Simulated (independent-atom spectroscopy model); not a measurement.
## Ion backscattering of Mn₂B

Material: Mn₂B, density 7.188 g/cm³ (from a cell in the Crystallography Open Database). Simulated ion backscattering from a thin film (Rutherford cross sections with L'Ecuyer screening, mean atomic weights, no energy loss or resonances); ideal resolution, and atoms about as light as the ion give no peak.

Conditions: 1.5 MeV ⁴He ions, scattering angle 150°.

| energy (keV) | assignment | relative intensity | kinematic factor | cross section (b/sr) |
| --- | --- | --- | --- | --- |
| 350 | B | 1.6 | 0.2334 | 0.0510 |
| 1142 | Mn | 100.0 | 0.7615 | 1.63 |
